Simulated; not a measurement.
Zn2Sn3O8: Field gradients at the nuclei

The cell is a Materials Project structure (computed, not necessarily an observed phase), atoms as given.

Space group C2/m (No. 12); a = 10.1179, b = 6.2170, c = 5.4610 Å, β = 100.84°.

```csv
site,Wyckoff,site symmetry,x,y,z
Zn,4i,m,0.2977,0.0000,0.9165
Sn3,2a,2/m,0.0000,0.0000,0.0000
Sn4,4h,2,0.5000,0.2428,0.5000
O6,4i,m,0.6096,0.0000,0.3772
O8,4i,m,0.1040,0.0000,0.3656
O10,8j,1,0.3760,0.7291,0.1348
```

One atom of each set is listed; the run and its k-mesh use a cell of 13 atoms with edges of 5.94, 5.94, 5.46 Å.

Method: Kohn–Sham DFT, r2SCAN, plane waves and PAW, scalar-relativistic, 500 eV cutoff, Γ-centred 5×5×5 k-points, Fermi–Dirac smearing 0.02 eV.

Conventions: |V_zz| ≥ |V_yy| ≥ |V_xx|, η = (V_xx − V_yy)/V_zz, C_Q = eQV_zz/h.

⁶⁷Zn: I = 5/2, Q = 122.0 mb; O-17: I = 5/2, Q = -25.58 mb. Nuclear quadrupole moments: year-2017 set (Pyykkö).

Question: Which values are expected at the nuclei?

Answer: 

```csv
site,atoms,first shell,V_zz (10²¹ V/m²),η,C_Q (MHz)
Zn,2,5 O at 2.00–2.24 Å,1.53,0.57,4.52
Sn3,1,6 O at 2.07–2.12 Å,-6.82,0.10,–
Sn4,2,6 O at 2.06–2.15 Å,6.68,0.75,–
O6,2,"1 Zn at 2.00 Å, 2 Sn at 2.06 Å",-10.20,0.10,6.31
O8,2,3 Sn at 2.07–2.12 Å; also 1 Zn at 3.27 Å,-5.34,0.03,3.30
O10,4,"2 Sn at 2.12–2.15 Å, 2 Zn at 2.13–2.24 Å",-4.18,0.39,2.59
```

At O6 and O8 V_zz stands upright on the plane through its three neighbours (within 3°) in each case.

Sn has no stable isotope with a ground-state quadrupole moment in the table, so no C_Q is given.

At this cell the r2SCAN pressure is -8 GPa, so with r2SCAN the cell would shrink if it were relaxed. The entry's cell may itself be off. The largest force is 0.6 eV/Å, so the atoms aren't at the calculated equilibrium and relaxing them would move these values. Without spin–orbit coupling (the program notes it for Sn) the gradients can shift by some per cent, and by up to a factor of two, as the program warns. With these PAW files V_zz is typically within 2 to 3 % of all-electron values, but misses above 10 % occur on Sn, Zn.

The run behind this (13 atoms in its input) took 94 s on one thread of Arm Neoverse V1. Launch command: `dft run input.yaml --threads 1 --pin off --max-ram 2560MiB --backend cpu --events-out ev --progress --plain --runs-dir out`. The host was shared with other jobs. The program was a development build.
